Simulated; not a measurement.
LiTaO3 in space group R3c (No. 161; Li on 6a, Ta on 6a, O on 18b) at seven volumes, DFT-PBEsol with PAW potentials, shape and atoms relaxed at each. One row is withheld.

```csv
V (Å³/atom),P (GPa),gap on the k-mesh (eV)
9.557,14.60,4.15
9.872,9.02,4.03
10.187,4.16,3.91
10.502,0.00,3.80
10.817,-3.48,3.70
11.132,?,?
11.447,-8.12,3.60
```

**Question.** Fit the shown pressures and predict the withheld one.

**Answer.** P = (3/2)B₀(x^(7/2) − x^(5/2))[1 + (3/4)(B′ − 4)(x − 1)] with x = (V₀/V)^(2/3). Least squares on the six rows gives V₀ = 10.506 Å³/atom, B₀ = 121 GPa, B′ = 5.35. At V = 11.132, x = 0.9622 and P = -6.00 GPa. The run itself gave -6.19 GPa.

**Question.** Do the same for the gap.

**Answer.** A parabola in y = ln(V/V₀) gives E_g = 3.80 + (-3.1)y + (8)y² eV; at y = 0.0579 that is 3.65 eV. The run gave 3.65 eV.

The cell was relaxed with PBEsol under the symmetry of its start. The run is not spin-polarised. Scalar-relativistic: spin–orbit coupling is off unless named, which matters more the heavier the elements.

Potentials: the later of the program's two PAW sets.
